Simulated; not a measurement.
Consider the following.

CaGaN:
```yaml
crystal:
  lattice:
    - [3.59036, 0.00000, 0.00000]
    - [0.00000, 3.59036, 0.00000]
    - [0.00000, 0.00000, 7.56400]
  atoms:
    - { symbol: Ca, position: [0.50000, 0.00000, 0.64848] }
    - { symbol: Ca, position: [0.00000, 0.50000, 0.35152] }
    - { symbol: Ga, position: [0.00000, 0.50000, 0.91671] }
    - { symbol: Ga, position: [0.50000, 0.00000, 0.08329] }
    - { symbol: N, position: [0.00000, 0.50000, 0.67050] }
    - { symbol: N, position: [0.50000, 0.00000, 0.32950] }
```

This is the PBE-relaxed structure.

Q: All from the unnamed program at the PBE level (PAW), unless another level is named. Give the electronic character.

A: metallic (no gap).

Q: And the density of states at the Fermi level?

A: 0.15 states/eV per atom (mean over ±0.08 eV).

Q: Predict the formation energy from the elements (no fitted shifts).

A: -0.70 eV/atom.

Space group P4/nmm. The workflow started from a Materials Project entry (that database holds measured and hypothetical structures alike); the Crystallography Open Database files this formula in space group No. 129, but the cells were not matched. Whether it is the stable phase at ambient conditions was not checked. The PBE relaxation kept the symmetry of its start; whether a distortion lowers the energy is not shown. The references are the lowest solids computed at this level, not always the standard phases (solids in place of the gases). Scalar-relativistic: spin–orbit coupling is off unless named, which matters more the heavier the elements.

Potentials: the later of the program's two PAW sets.
